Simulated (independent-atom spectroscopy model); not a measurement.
Calculated thin-foil intensities (RBEB ionisation, xraylib yields and rates) for an ideal detector. Only a fixed set of main lines is modelled (Kα, Kβ; from Sc Lℓ, Lη, Lα, Lβ1-4,6,15, Lγ1-3; from Gd Mα and Mβ, which are rough), and Siegbahn partners within 80 eV are merged at their weighted mean. Lines under 0.5 % are left out. Conditions: 200 keV beam, spectrum up to 10 keV.

Problem. Which composition gives this spectrum?

| energy (keV) | relative intensity |
| --- | --- |
| 0.811 | 3.8 |
| 0.831 | 0.89 |
| 0.929 | 61.1 |
| 0.949 | 15.7 |
| 1.022 | 3.1 |
| 1.487 | 100.0 |
| 1.554 | 1.3 |
| 2.996 | 28.1 |
| 3.147 | 16.4 |
| 8.041 | 58.3 |
| 8.905 | 7.8 |

In this model the signal per atom, relative to the largest, is 0.544 for the peak at 0.929, 0.446 for the peak at 1.487, 1.00 for the peak at 2.996.

A. ThAl₈Cu₄
B. Th₂Al₆Cu₃
C. Th₂Al₇Cu₃
D. Th₂Al₇Cu₂

Solution. A. Assignments: 0.811 Cu Lℓ, 0.831 Cu Lη, 0.929 Cu Lα1,2, 0.949 Cu Lβ1, 1.022 Cu Lβ3,4, 1.487 Al Kα1,2, 1.554 Al Kβ1,3, 2.996 Th Mα1,2, 3.147 Th Mβ, 8.041 Cu Kα1,2, 8.905 Cu Kβ1,3. Intensity over signal per atom gives Cu 61.1/0.544 ≈ 110, Al 100.0/0.446 ≈ 220, Th 28.1/1.00 ≈ 28, in the ratio 4 : 8 : 1.
